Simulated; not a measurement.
NiO:
```xyz
4
Lattice="1.4854 0.8576 4.8194 -1.4854 0.8576 4.8194 0.0000 -1.7152 4.8194" Properties=species:S:1:pos:R:3 pbc="T T T"
O      0.0000     0.0000    10.8438
Ni     0.0000     0.0000     0.0000
O      0.0000     0.0000     3.6146
Ni     0.0000     0.0000     7.2292
```
Starting moments (μB, in the order of the atoms O Ni O Ni): 0.0 1.3 0.0 -1.3.

Relaxed with PBE.

Q: Give the optical modes at the zone centre with their infrared activity from DFPT, PBE in a plane-wave PAW code.

A: Transverse frequencies, without the LO–TO term; a row sums one degenerate level.

```json
[
 {"ω (cm⁻¹)": "181", "degeneracy": "2", "IR ((D/Å)²/amu)": "0.00", "activity": "IR-inactive"},
 {"ω (cm⁻¹)": "264", "degeneracy": "2", "IR ((D/Å)²/amu)": "0.00", "activity": "IR-inactive"},
 {"ω (cm⁻¹)": "277", "degeneracy": "1", "IR ((D/Å)²/amu)": "0.00", "activity": "IR-inactive"},
 {"ω (cm⁻¹)": "303", "degeneracy": "1", "IR ((D/Å)²/amu)": "23.64", "activity": "IR"},
 {"ω (cm⁻¹)": "343", "degeneracy": "2", "IR ((D/Å)²/amu)": "37.30", "activity": "IR"},
 {"ω (cm⁻¹)": "426", "degeneracy": "1", "IR ((D/Å)²/amu)": "0.00", "activity": "IR-inactive"}
]
```

Q: How high does the top mode go among those that the LO–TO term moves?

A: 427 cm⁻¹ for q along x, 427 cm⁻¹ for q along y, 414 cm⁻¹ for q along z.

Space group R-3m (nearly rock salt). The cell lies within 0.08 Å of space group Fm-3m (rock salt), so the lower symmetry may be a remainder of the relaxation or due to the spin order. The PBE relaxation kept the symmetry of its start, as lowered by the spin order; of distortions, only those at the zone centre were tested. Magnetic state: antiferromagnetic, chosen from 3 collinear starts compared on coarse meshes (ties went to the first, and starts can fall back to one state), not a proven ground state. Textbook magnetic order: antiferromagnetic. No Hubbard U is applied.

Potentials: the later of the program's two PAW sets.
